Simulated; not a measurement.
The cell whose phonons are given is a generated cell of HfN: the first start was made by placing the elements on the sites of a structure type, and the end was not matched to a known phase here, so it may be hypothetical. Known forms of HfN include space group No. 225.

Phonons of a relaxed structure of HfN by density-functional perturbation theory (low response-accuracy setting, no LO–TO term) at Γ and zone-boundary points with q components 0 or ½ of the primitive reciprocal vectors. Calculation: PBEsol (plane waves to 420 eV, PAW, scalar-relativistic). Γ-centred k-mesh 14×14×14, Fermi–Dirac smearing 0.05 eV. The values are rounded to 5 cm⁻¹; in metals and narrow-gap cells they move by 10 % and more with mesh and smearing.

```
HfN
1.0
    2.79104     0.00000     0.00000
    0.00000     2.79104     0.00000
    0.00000     0.00000     2.79104
N Hf
1 1
Cartesian
  1.39552   1.39552   1.39552
  0.00000   0.00000   0.00000
```

Space group Pm-3m (No. 221), CsCl type.

Task: Are there soft modes? Where, and how strong?

Result: Weak imaginary modes at M (½, ½, 0) (35i cm⁻¹); so soft a mode may come from the coarse k-mesh, and no lower structure confirms it here.

Task: Give the phonon wavenumbers.

Result: 
```tsv
q	wavenumbers (cm⁻¹; i marks imaginary)
Γ	0 (×3), 260 (×3)
X (½, 0, 0)	35 (×2), 275, 340 (×2), 525
M (½, ½, 0)	35i, 165, 215 (×2), 440 (×2)
R (½, ½, ½)	220 (×3), 500 (×3)
```

Task: The atoms are displaced along the most unstable mode at M (½, ½, 0) (largest move 0.15 Å) and cell and atoms are relaxed. What results?

Result: The pattern moves N by 0.00, Hf by 1.00 (largest amplitude of each element, relative to the largest of all) and lowers the symmetry to P4/nmm (No. 129) in a cell of 4 atoms. On relaxation it ends in P4/nmm (No. 129), which differs from the parent in cell or symmetry but not in energy within the accuracy of the k-meshes; volume +0.3 %.

Space group P4/nmm, origin choice 1 (No. 129); a = b = 3.9475 Å, c = 2.7975 Å, α = β = γ = 90.00°

| atom | site | symmetry | x | y | z |
|---|---|---|---|---|---|
| N | 2b | -4m2 | 0.5000 | 0.5000 | 0.5000 |
| Hf | 2c | 4mm | 0.5000 | 0.0000 | 0.0416 |

No spin polarisation in the result.
